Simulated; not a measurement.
**Pa, hcp: geometry optimisation**

Theory: DFT, PBEsol, plane waves (420 eV) with PAW, scalar-relativistic. (PAW data from PBE, frozen cores regenerated.)

k-point mesh 11×11×6, Fermi-Dirac smearing 0.1 eV, no spin polarisation. The volume is held at 95.0 % of the element's usual volume; shape and atoms relax.

Starting structure:

```
Pa
1.0
     3.22387    0.00000    0.00000
    -1.61194    2.79195    0.00000
     0.00000    0.00000    5.26458
Pa
2
Direct
  0.33333 0.66667 0.25000
  0.66667 0.33333 0.75000
```

Q: What cell and pressure does it end with?

A: P6_3/mmc (spin ignored) with a = 3.128 Å, c = 5.592 Å (c/a = 1.788), at -0.1 GPa.

Q: How much energy does the relaxation gain?

A: 71.8 meV per atom.

Timing: the PBEsol relaxation behind this (2 atoms in its input) took 9.2 s (wall time) on 4 threads of Arm Neoverse N1, with a peak memory of 0.42 GiB. The host was shared, and the program was a development build.
